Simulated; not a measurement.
## PaRu2 (AlB2-type structure)

The computed numbers are results of PBEsol, scalar-relativistic (collinear spin) in a plane-wave PAW code at 420 eV, 8×8×10 k-mesh, Gaussian smearing of 0.05 eV; PAW files: the program's generated set soft_2.

```
Pa Ru
1.0
     4.30926    0.00000    0.00000
    -2.15463    3.73193    0.00000
     0.00000    0.00000    3.40529
Pa Ru
1 2
Direct
  0.00000 0.00000 0.00000
  0.33333 0.66667 0.50000
  0.66667 0.33333 0.50000
```

The start was a prototype's sites filled with these elements, not a measured cell.

Magnetic state: non-magnetic, site spin moments none.

Cell and atoms are those of this level's equilibrium.

Path: Γ–M–K–Γ–A–L–H–A | L–M | H–K, with Γ = (0.000, 0.000, 0.000), M = (0.500, 0.000, 0.000), K = (0.333, 0.333, 0.000), A = (0.000, 0.000, 0.500), L = (0.500, 0.000, 0.500), H = (0.333, 0.333, 0.500) in reciprocal vectors of the calculation's cell.

Question: Is it a metal or an insulator, and if it has a gap, where are the band edges on this path?

Answer: A metal: bands cross the Fermi level.

Bands as a text map, energy in eV from the Fermi level (dashes), each leg drawn with the same width, + spin up, o spin down, # both:
```
  1.71 |####       #    #########################  ###########       ###   
  1.43 |########### ## ################################################### 
  1.14 |       ##########     #     #########        ######## ##### ##   ##
  0.86 |################################# ############################### #
  0.57 |      ##### #  ##        #    ###### ###########  ### ######   # # 
  0.29 |          ###  ##         ####  ############    ######     #    #  
  0.00 |-------####--###-#-------#######--#---------######-#-#----#---#####
 -0.29 |    #####       # #    ##       ##  #   ######      # ######## ##  
 -0.57 | #####           #### #  #      # ######     #    #####       #    
 -0.86 |#  #  #          ##  #           #   #      # #      #  #    #   # 
 -1.14 |       ###    # #  #    #      ##     ##             ### ##  #    #
 -1.43 |  ###     ## # #       #      ##  ######## #   #  ###       # #    
 -1.71 |##   # ##   ##  #######   #####        # ## ######    # ####   #   
 -2.00 | ##   #  ######    ##  ###       #      #####          #   ##   ###
 -2.29 |#  #######     ####  ##         #      #   # #          ###  #     
 -2.57 |#####    # ########### #   #####     ##     # ####            #####
 -2.86 |  ###     ##### ##### #      #  #  ##        #  # #######        ##
 -3.14 |  ## #######   #   #   ## # #    ##         ##   #       ##     #  
 -3.43 |    ### #   ## ##  #    ## #          ####### #        ##  #####   
 -3.71 |   # ###      #  ##      ##     ### ##   ##  ##     ######### # ###
 -4.00 |    # # ## ### ###      # ################  ############     #     
 -4.29 |   ###    #       #    #   ###     #########    #######    ## #    
 -4.57 | ##                ## #  #    #   #         #  #       #       #   
 -4.86 |#   ######      ##   #         ###           ##         ###     #  
 -5.14 |          ######  #     #                                        ##
 -5.43 |   #                                                               
 -5.71 |                   #   #                                           
 -6.00 |  #                                                                
        Γ      M      K      Γ      A      L      H      AL       MH      K
```

The calculation's cell holds 45 valence electrons, an odd number. Without magnetic order each band takes two, so one stays part-filled and the crystal must be a metal. (Only strong correlation, outside this picture, could make a Mott insulator of it.)

No spin–orbit coupling, a notable omission for heavy elements. The run wasn't fully tested for a lower electronic state. The starting moments died out; a magnetic state reached from other starts isn't excluded.

The run behind this (3 atoms in its input, 2 SCF iterations) took 5.6 s of wall time on 4 threads (processor not recorded). The program was a development build.
